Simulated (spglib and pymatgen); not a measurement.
Film: HfRh, Pm-3m (No. 221), a = b = c = 3.2490 Å, α = β = γ = 90.00°.

Substrate: CaF2, Fm-3m (No. 225), a = b = c = 5.5160 Å, α = β = γ = 90.00°; face (001).

Task: Find a small coincidence cell for low-index faces of HfRh on CaF2 (001), and its misfit.

Result: Several could match; the one computed here: lattice matching after Zur and McGill, cells up to 250 Å², about 3 % in length and 1 % in angle, strain as put on the film; geometry alone, chemistry at the interface ignored.

```csv
film face,film meshes,substrate meshes,area (Å²),side 1 (Å),side 2 (Å),angle (°),strain 1 (%),strain 2 (%)
(001),13,9,136.9,11.70,11.70,90.0,-0.1,-0.1
(110),10,10,152.1,11.03,14.06,78.7,+2.4,-0.7
(111),5,6,91.3,7.80,12.33,71.6,-2.0,+1.5
(211),6,10,152.1,5.52,27.58,90.0,-2.0,+0.0
```

CaF2: The structure is the DFT-relaxed one (GGA, GGA+U or r2SCAN) of Materials Project entry mp-2741.

Coordinates from mp-11457 of the Materials Project (computed, not measured). Worked out with spglib and pymatgen to 0.01 Å.
